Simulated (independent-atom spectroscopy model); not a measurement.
**Angle-resolved photoemission from 1.9 nm CaF₂ on SiO₂**

Simulated: angle-resolved photoelectron peak ratio of a uniform film on a substrate, with effective attenuation lengths from TPP-2M inelastic mean free paths (nominal band gaps) corrected for elastic scattering by the single-scattering albedo, Dirac-Hartree-Slater cross sections, magic-angle geometry in the dipole approximation. Angles are from the surface normal. Film CaF₂ (3.15 g/cm³) on SiO₂ (2.2 g/cm³), photon energy 1486.7 eV, peaks F 1s (film) and O 1s (substrate).

Attenuation lengths: 2.08 nm for the film peak in the film, 2.42 nm for the substrate peak in the film and 2.59 nm in the substrate.

The ratio is R = R∞·[1 − exp(−d/(L_f cos θ))]/exp(−d/(L_s cos θ)), with L_f and L_s the first two lengths and R∞ = 1.342 the ratio of the bulk signals, which holds the third.

```
emission angle (°)  film/substrate ratio
                 0                  1.77
                10                  1.80
                20                  1.93
                30                  2.17
                40                  2.61
                45                  2.96
                50                  3.46
                55                  4.21
```
